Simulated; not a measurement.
According to the unnamed program at the r²SCAN level (PAW), Si in the hexagonal phase (P6_3/mmc; Si on 4f, Si on 4e) relaxes to a = 3.841 Å, c = 12.622 Å. Si on 4f has 4 nearest neighbours from 2.35 Å (tetrahedral); Si on 4e has 4 nearest neighbours from 2.35 Å (tetrahedral).

The Kohn–Sham gap is 0.76 eV (indirect). The valence maximum lies at Γ and the conduction minimum on the Γ–M line, 91 % of the way from Γ (6 equivalent valleys). HSE06 on the same cell gives 1.13 eV. Electrons at the band edge weigh 0.12, 1.2, 1.5 mₑ (principal values).

An equation-of-state fit gives a bulk modulus of 967 kbar. The relaxed-ion elastic constants in GPa are C11 = 196, C12 = 54.3, C13 = 38.9, C33 = 215, C44 = 57.3. The elastic constants imply a Debye temperature near 656 K.

The start of the workflow was typed in or built on a structure type; the Crystallography Open Database copy checked does not list it. It is not the phase usual at ambient conditions (space group No. 227). Symmetry was held in the r²SCAN relaxation; whether a distortion lowers the energy is not shown.

Potentials: the later of the program's two PAW sets.
